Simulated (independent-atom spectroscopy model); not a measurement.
Calculated thin-foil intensities (RBEB ionisation, xraylib yields and rates) for an ideal detector. Only a fixed set of main lines is modelled (Kα, Kβ; from Sc Lℓ, Lη, Lα, Lβ1-4,6,15, Lγ1-3; from Gd Mα and Mβ, which are rough), and Siegbahn partners within 80 eV are merged at their weighted mean. Lines under 0.5 % are left out. Conditions: 200 keV beam, spectrum up to 20 keV.

Q: Every element of the compound shows at least one peak. Which elements are present, and in what ratio?

```
energy (keV)  relative intensity
       0.743                 6.9
       0.760                 1.8
       0.851                93.4
       0.868                25.7
       0.940                 5.0
       1.582                88.5
       1.633                24.6
       1.740                29.4
       1.836                0.81
       6.753                 2.2
       7.472               100.0
       7.650                49.4
       7.857                0.57
       8.265                13.6
       8.607                 4.1
       8.709                21.3
       8.738                0.52
       8.847                 5.4
       9.048                 8.5
      10.144                 3.8
      10.490                 2.4
```

In this model the signal per atom, relative to the largest, is 0.565 for the peak at 7.472, 1.00 for the peak at 1.582, 0.498 for the peak at 1.740.

A: Lu₃Si₂Ni₆. Assignments: 0.743 Ni Lℓ, 0.760 Ni Lη, 0.851 Ni Lα1,2, 0.868 Ni Lβ1, 0.940 Ni Lβ3,4, 1.582 Lu Mα1,2, 1.633 Lu Mβ, 1.740 Si Kα1,2, 1.836 Si Kβ1,3, 6.753 Lu Lℓ, 7.472 Ni Kα1,2, 7.650 Lu Lα1,2, 7.857 Lu Lη, 8.265 Ni Kβ1,3, 8.607 Lu Lβ4, 8.709 Lu Lβ1, 8.738 Lu Lβ6, 8.847 Lu Lβ3, 9.048 Lu Lβ2,15, 10.144 Lu Lγ1, 10.490 Lu Lγ2,3. Intensity over signal per atom gives Ni 100.0/0.565 ≈ 180, Lu 88.5/1.00 ≈ 88, Si 29.4/0.498 ≈ 59, in the ratio 6 : 3 : 2.
